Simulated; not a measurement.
A starting guess for LiF:

```yaml
crystal:
  lattice:
    - [0.00000, 2.00865, 2.00865]
    - [2.00865, 0.00000, 2.00865]
    - [2.00865, 2.00865, 0.00000]
  atoms:
    - { symbol: Li, position: [0.00000, 0.00000, 0.00000] }
    - { symbol: F, position: [0.50000, 0.50000, 0.50000] }
```

Question: What pressure does PBE in a plane-wave PAW code find here?

Answer: 2.7 GPa.

Question: Cell and atoms are relaxed under the start's symmetry. What changes?

Answer: The volume grows by 3.8 % and the energy changes by -3 meV/atom; space group Fm-3m. Structure at the end of this first relaxation, on a 10×10×10 k-mesh:
```yaml
crystal:
  lattice:
    - [0.00000, 2.03391, 2.03391]
    - [2.03391, 0.00000, 2.03391]
    - [2.03391, 2.03391, 0.00000]
  atoms:
    - { symbol: Li, position: [0.00000, 0.00000, 0.00000] }
    - { symbol: F, position: [0.50000, 0.50000, 0.50000] }
```

The PBE relaxation kept the symmetry of its start.

Potentials: the later of the program's two PAW sets.
